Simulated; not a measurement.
Given:

GdRh:
```xyz
2
Lattice="3.4476 0.0000 0.0000 0.0000 3.4476 0.0000 0.0000 0.0000 3.4476" Properties=species:S:1:pos:R:3 pbc="T T T"
Gd     0.0000     0.0000     0.0000
Rh     1.7238     1.7238     1.7238
```
The run is spin-polarised.

This is the r²SCAN-relaxed structure.

All from r²SCAN in a plane-wave PAW code, unless another level is named. Predict the magnetic order.

ferromagnetic among the Gd sites.

Space group Pm-3m (CsCl type). The first step of the workflow began from a Materials Project structure, measured or hypothetical; the Crystallography Open Database files this formula in space group No. 221, but the cells were not matched. Whether it is the stable phase at ambient conditions was not checked. Symmetry was held in the r²SCAN relaxation; its stability against distortions is not shown here. Spin order of the final state: Gd moments parallel to one another, with the small Rh moments opposed to them (strictly, ferrimagnetic), chosen from 4 collinear starts compared on coarse meshes (ties went to the first, and starts can fall back to one state), not a proven ground state. The 4f shell is in the valence, and the state reached may lie above the lowest one. Other orbital occupations within this spin state were not tried. No Hubbard U is applied. Spin–orbit coupling is left out wherever it is not named.

Potentials: the later of the program's two PAW sets.
